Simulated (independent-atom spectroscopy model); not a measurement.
**Ti₃Ag: photoelectron survey**

Material: Ti₃Ag, density 6.033 g/cm³ (from a cell in the Crystallography Open Database). Peak areas are calculated for a homogeneous solid (computed cross sections, dipole angular factors, TPP-2M paths, tabulated binding energies of the elements, no chemical shifts). The TPP-2M gap parameter is set to 0, which shortens the paths if the solid is an insulator. Listed are full shells bound by more than 14 eV, with kinetic energy above 150 eV and area above 1 % of the strongest (a doublet is listed only if both partners pass the cuts on binding and kinetic energy, and then whole if its stronger partner passes 1 %); Auger lines and the 2s levels of N, O and F are left out, and shallow levels are bands in real solids.

Conditions: photon energy 1253.6 eV, 54.7° between source and analyser.

Peaks as binding energy (eV) (assignment, relative intensity): 32.6 (Ti 3p, 21.1), 58.3 (Ag 4p3/2, 10.3), 58.7 (Ti 3s, 10.8), 63.7 (Ag 4p1/2, 5.2), 97.0 (Ag 4s, 4.6), 368.3 (Ag 3d5/2, 74.3), 374.0 (Ag 3d3/2, 50.9), 453.8 (Ti 2p3/2, 100.0), 460.2 (Ti 2p1/2, 51.2), 560.9 (Ti 2s, 48.9), 573.0 (Ag 3p3/2, 39.4), 603.8 (Ag 3p1/2, 18.6), 719.0 (Ag 3s, 11.8).

Question: How do the shares of the listed intensity compare with the atomic fractions?

Answer: Ti: 51.9 % of the intensity, 75.0 % of the atoms; Ag: 48.1 % of the intensity, 25.0 % of the atoms. Subshell cross sections and mean free paths differ from peak to peak.
